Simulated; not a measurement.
InAs with Zr replacing In: do the settings matter for the field gradients?

This input was run with an electronic-structure code:

```yaml
crystal:
  lattice:
    - [0.0, 9.054, 9.054]
    - [9.054, 0.0, 9.054]
    - [9.054, 9.054, 0.0]
  atoms:
    - { symbol: Zr, position: [0.0, 0.0, 0.0] }
    - { symbol: In, position: [0.0, 0.0, 0.3333333333] }
    - { symbol: In, position: [0.0, 0.0, 0.6666666667] }
    - { symbol: In, position: [0.0, 0.3333333333, 0.0] }
    - { symbol: In, position: [0.0, 0.3333333333, 0.3333333333] }
    - { symbol: In, position: [0.0, 0.3333333333, 0.6666666667] }
    - { symbol: In, position: [0.0, 0.6666666667, 0.0] }
    - { symbol: In, position: [0.0, 0.6666666667, 0.3333333333] }
    - { symbol: In, position: [0.0, 0.6666666667, 0.6666666667] }
    - { symbol: In, position: [0.3333333333, 0.0, 0.0] }
    - { symbol: In, position: [0.3333333333, 0.0, 0.3333333333] }
    - { symbol: In, position: [0.3333333333, 0.0, 0.6666666667] }
    - { symbol: In, position: [0.3333333333, 0.3333333333, 0.0] }
    - { symbol: In, position: [0.3333333333, 0.3333333333, 0.3333333333] }
    - { symbol: In, position: [0.3333333333, 0.3333333333, 0.6666666667] }
    - { symbol: In, position: [0.3333333333, 0.6666666667, 0.0] }
    - { symbol: In, position: [0.3333333333, 0.6666666667, 0.3333333333] }
    - { symbol: In, position: [0.3333333333, 0.6666666667, 0.6666666667] }
    - { symbol: In, position: [0.6666666667, 0.0, 0.0] }
    - { symbol: In, position: [0.6666666667, 0.0, 0.3333333333] }
    - { symbol: In, position: [0.6666666667, 0.0, 0.6666666667] }
    - { symbol: In, position: [0.6666666667, 0.3333333333, 0.0] }
    - { symbol: In, position: [0.6666666667, 0.3333333333, 0.3333333333] }
    - { symbol: In, position: [0.6666666667, 0.3333333333, 0.6666666667] }
    - { symbol: In, position: [0.6666666667, 0.6666666667, 0.0] }
    - { symbol: In, position: [0.6666666667, 0.6666666667, 0.3333333333] }
    - { symbol: In, position: [0.6666666667, 0.6666666667, 0.6666666667] }
    - { symbol: As, position: [0.0833333333, 0.0833333333, 0.0833333333] }
    - { symbol: As, position: [0.0833333333, 0.0833333333, 0.4166666667] }
    - { symbol: As, position: [0.0833333333, 0.0833333333, 0.75] }
    - { symbol: As, position: [0.0833333333, 0.4166666667, 0.0833333333] }
    - { symbol: As, position: [0.0833333333, 0.4166666667, 0.4166666667] }
    - { symbol: As, position: [0.0833333333, 0.4166666667, 0.75] }
    - { symbol: As, position: [0.0833333333, 0.75, 0.0833333333] }
    - { symbol: As, position: [0.0833333333, 0.75, 0.4166666667] }
    - { symbol: As, position: [0.0833333333, 0.75, 0.75] }
    - { symbol: As, position: [0.4166666667, 0.0833333333, 0.0833333333] }
    - { symbol: As, position: [0.4166666667, 0.0833333333, 0.4166666667] }
    - { symbol: As, position: [0.4166666667, 0.0833333333, 0.75] }
    - { symbol: As, position: [0.4166666667, 0.4166666667, 0.0833333333] }
    - { symbol: As, position: [0.4166666667, 0.4166666667, 0.4166666667] }
    - { symbol: As, position: [0.4166666667, 0.4166666667, 0.75] }
    - { symbol: As, position: [0.4166666667, 0.75, 0.0833333333] }
    - { symbol: As, position: [0.4166666667, 0.75, 0.4166666667] }
    - { symbol: As, position: [0.4166666667, 0.75, 0.75] }
    - { symbol: As, position: [0.75, 0.0833333333, 0.0833333333] }
    - { symbol: As, position: [0.75, 0.0833333333, 0.4166666667] }
    - { symbol: As, position: [0.75, 0.0833333333, 0.75] }
    - { symbol: As, position: [0.75, 0.4166666667, 0.0833333333] }
    - { symbol: As, position: [0.75, 0.4166666667, 0.4166666667] }
    - { symbol: As, position: [0.75, 0.4166666667, 0.75] }
    - { symbol: As, position: [0.75, 0.75, 0.0833333333] }
    - { symbol: As, position: [0.75, 0.75, 0.4166666667] }
    - { symbol: As, position: [0.75, 0.75, 0.75] }
total_charge: 1
kpoints:
  mp_grid: { grid: [2, 2, 2] }
scf:
  occupations: { method: fixed }
  max_iter: 75
hamiltonian:
  xc: pbe
  pseudopotentials: { kind: paw }
output:
  forces: true
  stress: true
  populations: true
  efg:
    quadrupole_moments_barn: { Zr: -0.176, In: 0.772, As: 0.311 }
    contact_densities: true
```

It converged. Of its output the block on the nuclei alone is shown, without the SCF iterations, energies, forces and stress (one atom of each set):

```
--- PAW observables at the nuclei: V_zz in 10²¹ V/m², potentials from the cell's mean, atoms counted from 1 ---
  atom   1  Zr V_zz =    +0.000000   η = 0.0000   by run symmetry: forbidden   C_q = -0.0000 MHz
            electrostatic potential = -5921.225383 V   contact ρ = 490531.011204 e/Å³
  atom   2  In V_zz =    +3.171514   η = 0.1682   by run symmetry: allowed   C_q = +59.2023 MHz
            electrostatic potential = -7936.858019 V   contact ρ = 1133010.694362 e/Å³
  atom   5  In V_zz =    -0.526877   η = 0.0000   by run symmetry: allowed   C_q = -9.8352 MHz
            electrostatic potential = -7936.980604 V   contact ρ = 1133010.120911 e/Å³
  atom   9  In V_zz =    -0.502739   η = 0.0000   by run symmetry: allowed   C_q = -9.3846 MHz
            electrostatic potential = -7936.959872 V   contact ρ = 1133009.740322 e/Å³
  atom  15  In V_zz =    +0.304613   η = 0.9072   by run symmetry: allowed   C_q = +5.6862 MHz
            electrostatic potential = -7937.016914 V   contact ρ = 1133009.978274 e/Å³
  atom  28  As V_zz =   -10.618697   η = 0.0000   by run symmetry: allowed   C_q = -79.8520 MHz
            electrostatic potential = -4515.072639 V   contact ρ = 235493.411638 e/Å³
  atom  29  As V_zz =    +2.269019   η = 0.3883   by run symmetry: allowed   C_q = +17.0629 MHz
            electrostatic potential = -4515.072620 V   contact ρ = 235495.324715 e/Å³
  atom  33  As V_zz =    -1.024308   η = 0.0622   by run symmetry: allowed   C_q = -7.7027 MHz
            electrostatic potential = -4515.126624 V   contact ρ = 235495.048059 e/Å³
  atom  41  As V_zz =    +0.081797   η = 0.0000   by run symmetry: allowed   C_q = +0.6151 MHz
            electrostatic potential = -4515.201880 V   contact ρ = 235494.913201 e/Å³
  atom  54  As V_zz =    -0.000000   η = 0.0000   by run symmetry: forbidden   C_q = -0.0000 MHz
            electrostatic potential = -4515.183221 V   contact ρ = 235494.897068 e/Å³
```

Q: Can these gradients be trusted, and how do they compare with a run on standard settings?

A: No. Against the standard input the change is `scf.occupations`: {method: fermi_dirac, width: 0.01} → {method: fixed}; `scf.max_iter`: not typed → 75. A site carries the number of its first atom; V_zz in 10²¹ V/m².

| site | atom | V_zz standard | η standard | V_zz here | η here |
| --- | --- | --- | --- | --- | --- |
| Zr | 1 | 0.00 | – | 0.00 | – |
| In2 | 2 | 3.11 | 0.16 | 3.17 | 0.17 |
| In5 | 5 | -0.47 | 0.00 | -0.53 | 0.00 |
| In9 | 9 | -0.47 | 0.00 | -0.50 | 0.00 |
| In15 | 15 | 0.26 | 0.91 | 0.30 | 0.91 |
| As28 | 28 | -10.72 | 0.00 | -10.62 | 0.00 |
| As29 | 29 | 2.14 | 0.37 | 2.27 | 0.39 |
| As33 | 33 | -0.91 | 0.06 | -1.02 | 0.06 |
| As41 | 41 | 0.083 | 0.00 | 0.082 | 0.00 |

The largest change of V_zz is on As29, from 2.14 to 2.27. In per cent, |V_zz| changes by +2 on In, -1 to +6 on As (all sites that start above 2). Other sites without a gradient aren't listed. SCF iterations: 9 and 9. The changed input holds fixed occupations, which suit only a cell with a gap, so its numbers aren't properties of the crystal.

On the reference run: The run isn't spin-polarised, and a state with spin may lie lower. The defect repeats with the cell of 54 atoms, so it feels its images: sites between two images don't show the values beside a lone defect, and zeros or small values of η there can come from the images' arrangement. A uniform background compensates the cell's charge. The defect cell has no gap above 0.1 eV on its mesh, so the values can hang on the smearing and the k-mesh. Without spin–orbit coupling (the program notes it for In and Zr) the gradients can shift by some per cent, and by up to a factor of two, as the program warns. The neighbours have not yet relaxed around the defect (largest force 0.39 eV/Å), so a real crystal will differ.

Run times: two timed runs behind this (inputs of 54 atoms) took 1.7 min of wall time each, on 4 threads of Arm Neoverse V1. Launch command: `dft run input.yaml --threads 4 --pin off --max-ram 8192MiB --backend cpu --events-out ev --progress --plain --runs-dir out`. The hosts were shared, and the program was a development build.
